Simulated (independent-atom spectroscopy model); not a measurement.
k-ratios are calculated against notional pure-element standards by Monte Carlo with 8000 tracks; absorption is included, secondary fluorescence is not, and H to Be give no line.

Problem. At 20 keV and take-off angle 40° a compound of density 10.916 g/cm³ gives the k-ratios In Lα 0.289, Pd Lα 0.642. It holds only these elements. What is its simplest formula?

Solution. The composition follows by iterating the matrix correction: InPd₂, with mass fractions In 35.0 %, Pd 65.0 %. The matrix corrections, mass fraction over k-ratio, are In 1.21, Pd 1.01; the escaping fractions of the generated X-rays are In 0.69, Pd 0.79.

Run: 0.85 s of CPU time on 1 thread of Intel(R) Xeon(R) Processor @ 2.60GHz (shared host), peak memory 0.87 GiB. The time includes the standards where they had not yet been cached.
